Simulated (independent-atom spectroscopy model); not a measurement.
## X-ray reflectivity of LiNbO₃ / V / Fe / AlN / SrTiO₃

Calculated: specular X-ray reflectivity by Parratt recursion with Névot-Croce roughness and Henke factors; no beam divergence or background; θ is the grazing angle of incidence, not 2θ. Photon energy 8047.8 eV; layers from the top.

```
 layer  density (g/cm³)  thickness (nm)  roughness of its top (nm)
LiNbO₃             4.21            21.5                       0.16
     V             5.37            6.37                       0.35
    Fe             7.54            25.9                       0.62
   AlN             3.08            53.7                       0.59
SrTiO₃             5.12       substrate                       0.13
```

(θ (°), log₁₀ R): (0.060, -0.01), (0.070, -0.01), (0.080, -0.01), (0.090, -0.01), (0.100, -0.01), (0.110, -0.01), (0.120, -0.02), (0.130, -0.02), (0.140, -0.02), (0.150, -0.02), (0.160, -0.02), (0.170, -0.02), (0.180, -0.03), (0.190, -0.03), (0.200, -0.03), (0.210, -0.04), (0.220, -0.04), (0.230, -0.04), (0.240, -0.05), (0.250, -0.06), (0.260, -0.07), (0.270, -0.09), (0.280, -0.11), (0.290, -0.16), (0.300, -0.29), (0.310, -0.67), (0.320, -1.81), (0.330, -0.70), (0.340, -0.45), (0.350, -0.42), (0.360, -0.50), (0.370, -0.73), (0.380, -1.24), (0.390, -2.60), (0.400, -2.36), (0.410, -1.80), (0.420, -1.61), (0.430, -1.45), (0.440, -1.27), (0.450, -1.31)

The reflectivity stays below one half from 0.31° on. Away from its ends the grid shows 2 minima deeper than 0.02 in log₁₀ R, and log₁₀ R is -1.3 at 0.45°.
